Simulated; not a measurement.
ZnInGaO₄, an ordered model with Zn and Ga in separate layers (in the real crystal they share sites at random):
```
ZnInGaO4
1.0
    1.65745     0.95693     8.58292
   -1.65745     0.95693     8.58292
    0.00000    -1.91385     8.58292
Zn In Ga O
1 1 1 4
Direct
  0.21869   0.21869   0.21869
  0.00294   0.00294   0.00294
  0.78714   0.78714   0.78714
  0.29509   0.29509   0.29509
  0.71124   0.71124   0.71124
  0.12117   0.12117   0.12117
  0.86373   0.86373   0.86373
```

Relaxed with PBEsol. Special points in fractions of this cell's reciprocal vectors: Γ (0.000, 0.000, 0.000); T (0.500, 0.500, 0.500); H2 (0.825, 0.175, 0.500); H0 (0.500, -0.175, 0.175); L (0.500, 0.000, 0.000); S0 (0.337, -0.337, 0.000); S2 (0.663, 0.000, 0.337); F (0.500, 0.000, 0.500).

List the band energies nearest the valence-band maximum at these points for plane-wave PAW PBEsol.

In eV from the valence-band maximum; about four levels below and three above (degenerate sets whole), none deeper than 8.9 eV; points with the same levels are listed once.

```json
[
 {"k": "Γ", "below": "-0.80 -0.80 -0.57 0.00 0.00", "above": "1.17 4.36 4.97"},
 {"k": "T", "below": "-0.83 -0.83 0.00 0.00", "above": "2.59 2.91 5.23"},
 {"k": "H2", "below": "-1.58 -1.39 -0.72 -0.39", "above": "6.45 7.57 8.02"},
 {"k": "L", "below": "-1.19 -1.16 -0.54 -0.29", "above": "5.19 5.94 6.54"},
 {"k": "S0", "below": "-1.58 -1.38 -0.72 -0.39", "above": "6.45 7.58 8.04"},
 {"k": "F", "below": "-1.35 -1.18 -0.84 -0.47", "above": "5.31 5.80 6.52"}
]
```

Space group R3m. The cell was relaxed with PBEsol under the symmetry of its start. Spin–orbit coupling is left out wherever it is not named.

Potentials: the later of the program's two PAW sets.
